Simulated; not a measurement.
K$_{2}$PtCl$_{4}$:
```cif
data_Cl4K2Pt
_chemical_formula_sum 'K2 Pt1 Cl4'
_space_group_name_H-M_alt 'P 1'
_space_group_IT_number 1
_cell_length_a 6.95707
_cell_length_b 6.95707
_cell_length_c 4.13036
_cell_angle_alpha 90.000
_cell_angle_beta 90.000
_cell_angle_gamma 90.000
loop_
_space_group_symop_operation_xyz
  'x, y, z'
loop_
_atom_site_label
_atom_site_type_symbol
_atom_site_fract_x
_atom_site_fract_y
_atom_site_fract_z
_atom_site_occupancy
K1 K 0.00000 0.50000 0.50000 1
K2 K 0.50000 0.00000 0.50000 1
Pt1 Pt 0.00000 0.00000 0.00000 1
Cl1 Cl 0.23330 0.76670 0.00000 1
Cl2 Cl 0.76670 0.23330 0.00000 1
Cl3 Cl 0.23330 0.23330 0.00000 1
Cl4 Cl 0.76670 0.76670 0.00000 1
```

Relaxed with PBEsol.

Task: Give the optical modes at the zone centre with their infrared activity from DFPT, PBEsol in a plane-wave PAW code.

Result: Transverse frequencies, without the LO–TO term; a row sums one degenerate level.

```tsv
ω (cm⁻¹)	degeneracy	IR ((D/Å)²/amu)	activity	symmetry
77	2	0.00	IR-inactive	Eg
83	2	2.80	IR	Eu
85	1	0.00	IR-inactive	A2g
94	1	1.20	IR	A2u
100	1	0.00	IR-inactive	B2u
105	2	0.89	IR	Eu
117	1	0.00	IR-inactive	B1u
159	1	1.55	IR	A2u
182	2	0.88	IR	Eu
185	1	0.00	IR-inactive	B1g
310	1	0.00	IR-inactive	B2g
324	2	2.75	IR	Eu
334	1	0.00	IR-inactive	A1g
```

Task: How high does the top mode go among those that the LO–TO term moves?

Result: 332 cm⁻¹ for q along x, 332 cm⁻¹ for q along y, 183 cm⁻¹ for q along z.

Space group P4/mmm. The first step of the workflow began from a Materials Project structure, measured or hypothetical; the Crystallography Open Database files this formula in space group No. 123, but the cells were not matched. Whether it is the stable phase at ambient conditions was not checked. Symmetry was held in the PBEsol relaxation; of distortions, only those at the zone centre were tested. No spin polarisation was allowed. Scalar-relativistic: spin–orbit coupling is off unless named, which matters more the heavier the elements.

Potentials: the later of the program's two PAW sets.
